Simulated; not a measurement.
NbSiO in space group P4/nmm (No. 129; Nb on 2c, Si on 2a, O on 2c), the unnamed program at the PBE level (PAW), all energies at zero smearing, with the estimated change up to a 700 eV cutoff added, with one set of potentials and settings (totals compare only within such a set). Cell of 6 atoms (2 Nb, 2 Si, 2 O): -11512.706 eV.

```tsv
element	reference phase	E (eV/atom)
Nb	Im-3m, 1 atoms in the cell	-4552.3152
Si	Fd-3m, 2 atoms in the cell	-635.8114
O	C2/m, 4 atoms in the cell, spin-polarised	-565.0042
```

Formation energy per atom, worked out: (-11512.706 − 2×(-4552.3152) − 2×(-635.8114) − 2×(-565.0042))/6 = -1.074 eV/atom (-104 kJ per mol of atoms), at 0 K, without zero-point energy or fitted corrections.

The start of the workflow was typed in or built on a structure type; neither database checked (COD, Materials Project) lists it. Its standing as an ambient phase is unchecked. The PBE relaxation kept the symmetry of its start; whether a distortion lowers the energy is not shown. The workflow began spin-polarised and lost its moments. The references are the lowest solids computed at this level, not always the standard phases (solids in place of the gases).

Potentials: the earlier of the program's two PAW sets.
